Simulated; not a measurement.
A run. Input:

Input:
```yaml
crystal:
  lattice:
    - [0.0, 2.8796824267, 2.8796824267]
    - [2.8796824267, 0.0, 2.8796824267]
    - [2.8796824267, 2.8796824267, 0.0]
  atoms:
    - { symbol: Y, position: [0.5, 0.5, 0.5] }
    - { symbol: Se, position: [0.0, 0.0, 0.0] }
kpoints:
  mp_grid: { grid: [12, 12, 12] }
hamiltonian:
  xc: r2scan
  pseudopotentials: { paw: { folder: ./paw }, kind: paw }
scf:
  occupations: { method: gaussian, width: 0.05 }
relax:
  f_tol: 0.01
  max_steps: 60
  cell: { stress_tol: 0.008 }
output: { eigenvalues: true }
```

Output (shortened):

```
Pseudopotential: Y, paw, valence charge 11
Pseudopotential: Se, paw, valence charge 16
Functional definition: r2SCAN
Crystal: 2 atoms, lattice volume = 47.760 Å³
Basis set: ecut = 500 eV, 1243 PW (Γ), exchange–correlation on 120×120×120 points (64 copies of the dense FFT grid, shifted against one another)
Bands: 18, of which v1, the nominal top of the filled ones, is band 14 counted from 1 (13 counted from 0)
Symmetry: 48 space group operations
Space group: Fm-3m (ITA 225), of the structure as read, at distance tolerance 3.6e-5 Å
k-points: 72 of 1728
SCF iter   1: F=—  HF=-9342.287950 eV  |F-HF|=—  |Δ(HF+E_count)|=         —  Δρ=4.65e-2  dr2=1.43e0  dr2_τ=4.26e-2  ethr=3.10e-3  ⟨swp⟩=5.7  Hψ=5844  notcnv=0
preconditioner: auto → none
SCF iter   2: F=—  HF=-9341.953057 eV  |F-HF|=—  |Δ(HF+E_count)|=   3.35e-1  Δρ=1.85e-2  dr2=1.36e-1  dr2_τ=3.64e-2  ethr=3.10e-3  ⟨swp⟩=4.0  Hψ=3188  notcnv=0  defer=28
SCF iter   3: F=—  HF=-9341.924107 eV  |F-HF|=—  |Δ(HF+E_count)|=   2.90e-2  Δρ=9.90e-3  dr2=2.50e-2  dr2_τ=6.32e-4  ethr=5.03e-4  ⟨swp⟩=2.8  Hψ=2790  notcnv=0  defer=28
SCF iter   4: F=—  HF=-9341.925920 eV  |F-HF|=—  |Δ(HF+E_count)|=   1.81e-3  Δρ=9.19e-4  dr2=2.85e-4  dr2_τ=8.05e-5  ethr=9.25e-5  ⟨swp⟩=3.0  Hψ=2272  notcnv=0  defer=28
SCF iter   5: F=—  HF=-9341.925904 eV  |F-HF|=—  |Δ(HF+E_count)|=   1.54e-5  Δρ=3.13e-4  dr2=2.06e-5  dr2_τ=2.81e-6  ethr=1.05e-6  ⟨swp⟩=2.0  Hψ=2247  notcnv=0  defer=28
SCF iter   6: F=—  HF=-9341.925920 eV  |F-HF|=—  |Δ(HF+E_count)|=   1.54e-5  Δρ=5.53e-5  dr2=2.68e-6  dr2_τ=6.70e-8  ethr=7.65e-8  ⟨swp⟩=2.6  Hψ=1819  notcnv=0  defer=28
SCF iter   7: F=—  HF=-9341.925919 eV  |F-HF|=—  |Δ(HF+E_count)|=   1.79e-7  Δρ=1.98e-5  dr2=3.74e-7  dr2_τ=1.34e-8  ethr=9.94e-9  ⟨swp⟩=2.7  Hψ=2008  notcnv=0  defer=28
SCF iter   8: F=-9341.925919 eV  HF=-9341.925919 eV  |F-HF|=2.51e-10  |Δ(HF+E_count)|=   9.09e-8  Δρ=1.55e-6  dr2=8.34e-10  dr2_τ=2.12e-10  ethr=3.70e-10  ⟨swp⟩=7.6  Hψ=6170  notcnv=0
SCF 1 converged in 8 iterations: F = -9341.925919 eV  dr2 = 8.34e-10
relax step   1: F+E_penalty+E_count = -9341.92591926 eV  Δ(F+E_penalty+E_count) = +0.000e0 eV  max|allowed force component| = 0.0 eV/Å  Δτ_max = 0.0000 Å  P = -0.049 GPa  Ω = 47.760 Å³  (8 SCF iters, dr2 threshold 1.00e-7 eV, accepted)
Crystal: 2 atoms, lattice volume = 47.697 Å³
iter 1 solved again at ethr=1.03e-8 eV; its pass at ethr=3.10e-3 eV (dr2=2.77e-6 eV) is discarded
SCF iter   1: F=—  HF=-9341.925899 eV  |F-HF|=—  |Δ(HF+E_count)|=         —  Δρ=6.19e-5  dr2=3.45e-6  dr2_τ=1.53e-5  ethr=1.03e-8  ⟨swp⟩=2.0  Hψ=7244  notcnv=0
preconditioner: auto → Kerker (q_TF=auto, 2.481 Å⁻¹)
SCF iter   2: F=—  HF=-9341.925928 eV  |F-HF|=—  |Δ(HF+E_count)|=   2.87e-5  Δρ=3.28e-5  dr2=8.24e-7  dr2_τ=2.14e-8  ethr=1.03e-8  ⟨swp⟩=2.0  Hψ=1915  notcnv=0
SCF iter   3: F=—  HF=-9341.925928 eV  |F-HF|=—  |Δ(HF+E_count)|=   2.66e-7  Δρ=1.23e-5  dr2=1.02e-7  dr2_τ=1.18e-8  ethr=3.05e-9  ⟨swp⟩=3.0  Hψ=2292  notcnv=0
SCF iter   4: F=—  HF=-9341.925928 eV  |F-HF|=—  |Δ(HF+E_count)|=   4.17e-9  Δρ=4.99e-6  dr2=1.18e-8  dr2_τ=7.97e-10  ethr=3.80e-10  ⟨swp⟩=2.0  Hψ=2275  notcnv=0
SCF iter   5: F=-9341.925928 eV  HF=-9341.925928 eV  |F-HF|=2.01e-9  |Δ(HF+E_count)|=   7.60e-9  Δρ=2.05e-6  dr2=2.61e-9  dr2_τ=2.16e-10  ethr=2.24e-11  ⟨swp⟩=4.0  Hψ=4288  notcnv=0
SCF 2 converged in 5 iterations: F = -9341.925928 eV  dr2 = 2.61e-9
relax step   2: F+E_penalty+E_count = -9341.92592788 eV  Δ(F+E_penalty+E_count) = -8.620e-6 eV  max|allowed force component| = 0.0 eV/Å  Δτ_max = 0.0000 Å  P = +0.061 GPa  Ω = 47.697 Å³  energy of the carried Pulay correction = +1.092e-5 eV  (5 SCF iters, dr2 …
Crystal: 2 atoms, lattice volume = 47.732 Å³
iter 1 solved again at ethr=3.01e-9 eV; its pass at ethr=3.10e-3 eV (dr2=8.14e-7 eV) is discarded
SCF iter   1: F=—  HF=-9341.925920 eV  |F-HF|=—  |Δ(HF+E_count)|=         —  Δρ=3.41e-5  dr2=1.05e-6  dr2_τ=4.67e-6  ethr=3.01e-9  ⟨swp⟩=2.0  Hψ=7228  notcnv=0
preconditioner: auto → Kerker (q_TF=auto, 2.481 Å⁻¹)
SCF iter   2: F=—  HF=-9341.925929 eV  |F-HF|=—  |Δ(HF+E_count)|=   8.79e-6  Δρ=1.78e-5  dr2=2.38e-7  dr2_τ=6.30e-9  ethr=3.01e-9  ⟨swp⟩=2.0  Hψ=1915  notcnv=0
SCF iter   3: F=—  HF=-9341.925928 eV  |F-HF|=—  |Δ(HF+E_count)|=   8.84e-8  Δρ=6.26e-6  dr2=2.64e-8  dr2_τ=3.55e-9  ethr=8.81e-10  ⟨swp⟩=3.0  Hψ=2293  notcnv=0
SCF iter   4: F=—  HF=-9341.925928 eV  |F-HF|=—  |Δ(HF+E_count)|=   1.34e-9  Δρ=2.45e-6  dr2=2.58e-9  dr2_τ=2.26e-10  ethr=9.79e-11  ⟨swp⟩=2.0  Hψ=2253  notcnv=0
SCF iter   5: F=—  HF=-9341.925928 eV  |F-HF|=—  |Δ(HF+E_count)|=   1.48e-9  Δρ=1.02e-6  dr2=5.92e-10  dr2_τ=4.99e-11  ethr=9.57e-12  ⟨swp⟩=2.6  Hψ=2223  notcnv=0
SCF iter   6: F=—  HF=-9341.925928 eV  |F-HF|=—  |Δ(HF+E_count)|=  4.66e-10  Δρ=3.18e-7  dr2=7.37e-11  dr2_τ=5.33e-13  ethr=2.19e-12  ⟨swp⟩=2.0  Hψ=2243  notcnv=0
SCF iter   7: F=—  HF=-9341.925928 eV  |F-HF|=—  |Δ(HF+E_count)|=  5.64e-11  Δρ=1.12e-7  dr2=6.97e-12  dr2_τ=4.97e-13  ethr=2.73e-13 (applied; sched 1.00e-12)  ⟨swp⟩=2.4  Hψ=2027  notcnv=0
SCF iter   8: F=—  HF=-9341.925928 eV  |F-HF|=—  |Δ(HF+E_count)|=  7.28e-12  Δρ=3.95e-8  dr2=7.50e-13  dr2_τ=6.03e-14  ethr=2.58e-14 (applied; sched 1.00e-12)  ⟨swp⟩=2.4  Hψ=1911  notcnv=0
SCF iter   9: F=-9341.925928 eV  HF=-9341.925928 eV  |F-HF|=0.00e0  |Δ(HF+E_count)|=  1.82e-12  Δρ=6.39e-9  dr2=2.78e-14  dr2_τ=2.27e-15  ethr=1.00e-12  ⟨swp⟩=4.5  Hψ=4189  notcnv=0
SCF 3 converged in 9 iterations: F = -9341.925928 eV  dr2 = 2.78e-14
relax step   3: F+E_penalty+E_count = -9341.92592842 eV  Δ(F+E_penalty+E_count) = -9.165e-6 eV  max|allowed force component| = 0.0 eV/Å  Δτ_max = 0.0000 Å  P =  0.000 GPa  Ω = 47.732 Å³  energy of the carried Pulay correction = +4.866e-6 eV  (9 SCF iters, accepted)
Crystal: 2 atoms, lattice volume = 47.732 Å³
iter 1 solved again at ethr=1.55e-8 eV; its pass at ethr=3.10e-3 eV (dr2=4.18e-6 eV) is discarded
SCF iter   1: F=—  HF=-9341.925919 eV  |F-HF|=—  |Δ(HF+E_count)|=         —  Δρ=1.88e-6  dr2=1.71e-10  dr2_τ=1.30e-9  ethr=1.55e-8  ⟨swp⟩=3.3  Hψ=10167  notcnv=0
preconditioner: auto → Kerker (q_TF=auto, 2.481 Å⁻¹)
SCF iter   2: F=—  HF=-9341.925919 eV  |F-HF|=—  |Δ(HF+E_count)|=   1.36e-7  Δρ=9.27e-7  dr2=4.03e-11  dr2_τ=6.65e-11  ethr=6.34e-13 (applied; sched 1.00e-12)  ⟨swp⟩=3.1  Hψ=2881  notcnv=0
SCF iter   3: F=—  HF=-9341.925919 eV  |F-HF|=—  |Δ(HF+E_count)|=  1.16e-10  Δρ=1.55e-7  dr2=2.15e-12  dr2_τ=4.19e-12  ethr=1.49e-13 (applied; sched 1.00e-12)  ⟨swp⟩=2.0  Hψ=2274  notcnv=0
SCF iter   4: F=-9341.925919 eV  HF=-9341.925919 eV  |F-HF|=3.64e-12  |Δ(HF+E_count)|=    0.00e0  Δρ=4.27e-8  dr2=1.66e-13  dr2_τ=4.80e-13  ethr=1.00e-12  ⟨swp⟩=5.6  Hψ=5800  notcnv=0
SCF 4 converged in 4 iterations: F = -9341.925919 eV  dr2 = 1.66e-13
relax step   4: F+E_penalty+E_count = -9341.92591878 eV  Δ(F+E_penalty+E_count) = +9.642e-6 eV  max|allowed force component| = 0.0 eV/Å  Δτ_max = 0.0000 Å  P =  0.000 GPa  Ω = 47.732 Å³  stress off target by 1.28e-4 GPa  SCF on the basis re-selected at this …
basis re-selected at this cell: Δ(F+E_penalty+E_count) = +9.642e-6 eV, ΔP =  0.000 GPa vs the last step
the relaxation is at rest under the 48 symmetry operations that the run kept from its start: a minimum is not shown …
SCF converged after 4 iterations
Stability not checked: this state was not tested for a lower state beside it, because too few of the mixer's solves of this state at the end of the SCF gave a …
Free energy (F): -9341.925919 eV
Harris-Foulkes:  -9341.925919 eV  (|F-HF|=3.64e-12)
Internal energy: -9341.925571 eV  (E = F + TS)
E sigma→0 (E₀):  -9341.925745 eV
Entropy (-TS):   -0.000348 eV (-0.174 meV/atom)
Fermi energy:    12.721405 eV
--- Per-component energies (eV) ---
  E_band       = -462.197477
  E_kinetic    = 430.483624
  E_local      = -3123.550506  (includes V_loc(G=0)·N_el)
  E_nonlocal   = -328.309328
  E_hartree    = 1552.951110
  E_xc         = -257.299270
  E_vxc        = -330.451081  (∫ρ·V_xc dr)
  E_paw        = -4973.443457  (= ΣΔE_a)
  E_vpaw       = -233.510937  (= ΣTr[D̂ρ^β])
  E_aug_tail   = 0.000003  (compensation charges beyond the density's cutoff)
  E_vtau       = 17.238513  (kinetic-family band-sum trace: ∫τ·v_τ [+ j·A + Jᵃ·Aᵃ] dr)
  E_ewald      = -2640.839035
  E_core_change = -1.918713  (= ΣΔE_core)
  E_smearing   = -0.000348  (= −TS)
  E_closure    =  0.000000  (closes the sum)
  Σ components = -9341.925919   (vs F -9341.925919, Δ=0.00e0)
  [band-id]    e_kinetic+e_local+e_nonlocal+2·e_hartree+e_vxc+e_vpaw+e_augmentation_tail+e_vtau = -462.197492   (vs E_band -462.197477, Δ=-1.49e-5)
--- Forces (eV/Å), atoms counted from 1 ---
  atom   1  Y      0.00000000     0.00000000     0.00000000
  atom   2  Se     0.00000000     0.00000000     0.00000000
  max |Σ_I F_I| component: 0.0 eV/Å
--- Stress (GPa, compression-positive) ---
       -0.000128       0.000000       0.000000
        0.000000      -0.000128       0.000000
        0.000000       0.000000      -0.000128
  P = ⅓ Tr σ = -0.0001 GPa (-0.001 kbar)
--- Band table (eV; the first three rows and the last of 72) ---
  k-point 0: bands = ["-37.4530", "-37.4530", "-37.4421", "-37.4421", "-37.4421", "-32.7574", "-12.0641", "-12.0641", "-12.0641", "-3.2959", "9.1942", "9.1942", "9.1942", "12.4985", "12.4985", "12.4985", "13.2995", "13.2995"]
  k-point 1: bands = ["-37.4530", "-37.4530", "-37.4421", "-37.4421", "-37.4421", "-32.7564", "-12.0836", "-12.0651", "-12.0651", "-3.2321", "8.7649", "8.9942", "8.9942", "12.5919", "12.6309", "12.6309", "13.6109", "13.6109"]
  k-point 2: bands = ["-37.4530", "-37.4530", "-37.4421", "-37.4421", "-37.4421", "-32.7535", "-12.1360", "-12.0679", "-12.0679", "-3.0541", "7.8659", "8.5524", "8.5524", "12.7350", "12.9717", "12.9717", "14.4288", "14.4288"]
  k-point 71: bands = ["-37.4537", "-37.4530", "-37.4420", "-37.4420", "-37.4417", "-32.7357", "-12.1987", "-12.1987", "-12.1591", "-2.4897", "7.1002", "7.1725", "7.1725", "13.5343", "13.5343", "15.1386", "15.6884", "15.9132"]
--- Relaxed structure (3 steps of the walk, 2 accepted, 1 SCFs on fresh bases) ---
  F+E_penalty+E_count = -9341.92591878 eV   max|allowed force component| = 0.0 eV/Å   (the final SCF, on the basis selected at the relaxed cell)
  cell:  # Å, volume = 47.7321 Å³
    - [0.0, 2.87912175820226, 2.87912175820226]
    - [2.87912175820226, 0.0, 2.87912175820226]
    - [2.87912175820226, 2.87912175820226, 0.0]
  atoms:
    - { symbol: Y, position: [0.49999999999999994, 0.49999999999999994, 0.49999999999999994] }
    - { symbol: Se, position: [1.2078268690849378e-47, -8.910198214561015e-48, -1.2632681024199842e-47] }
```

Cost: roughly 50 core-seconds on shared cores.

The workflow started from a Materials Project entry (that database holds measured and hypothetical structures alike); the Crystallography Open Database files this formula in space group No. 225, but the cells were not matched. Whether it is the stable phase at ambient conditions was not checked. The cell was relaxed with r²SCAN under the symmetry of its start; whether a distortion lowers the energy is not shown. The run is not spin-polarised. Spin–orbit coupling is left out wherever it is not named.

Potentials: the earlier of the program's two PAW sets. The files were generated under PBE; for other functionals the program regenerates the frozen cores, and for LDA and PBEsol the local potential too.

The program is a plane-wave DFT code.
